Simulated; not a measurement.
LaMnO₃ in space group R-3c (No. 167; La on 6a, Mn on 6b, O on 18e) at seven volumes, PBEsol in a plane-wave PAW code, shape and atoms relaxed at each. One row is withheld.

```csv
V (Å³/atom),P (GPa)
10.472,15.96
10.818,10.01
11.163,5.03
11.508,-0.01
11.853,?
12.199,-7.14
12.544,-11.05
```

Fit the shown pressures and predict the withheld one.

P = (3/2)B₀(x^(7/2) − x^(5/2))[1 + (3/4)(B′ − 4)(x − 1)] with x = (V₀/V)^(2/3). Least squares on the six rows gives V₀ = 11.529 Å³/atom, B₀ = 145 GPa, B′ = 2.85. At V = 11.853, x = 0.9817 and P = -3.86 GPa. The run itself gave -3.22 GPa. The moment on Mn isn't constant along the series: it grows from 2.66 μB at the smallest volume to 3.69 μB at the largest. The growth is uneven: 3.17, 3.32 and 3.56 μB at 11.163, 11.508 and 11.853 Å³/atom. The pressure also leaves a smooth curve there, so a change of magnetic solution between neighbouring volumes isn't ruled out, and the fit's miss may come from it. A single smooth equation of state need not describe a solid whose moment changes this much, so its B₀ and B′ are only effective values over this range.

The first step of the workflow began from a Materials Project structure, measured or hypothetical; the Crystallography Open Database files this formula in space group No. 167, but the cells were not matched. Stoichiometric LaMnO₃ is orthorhombic (Pnma) and antiferromagnetic at low temperature, so this ferromagnetic rhombohedral cell is not its ground state. The cell was relaxed with PBEsol under the symmetry of its start; whether a distortion lowers the energy is not shown. Spin order of the final state: ferromagnetic, chosen from 5 collinear starts compared on coarse meshes (ties went to the first, and starts can fall back to one state), not a proven ground state. No Hubbard U is applied. Scalar-relativistic: spin–orbit coupling is off unless named, which matters more the heavier the elements.

Potentials: the later of the program's two PAW sets.
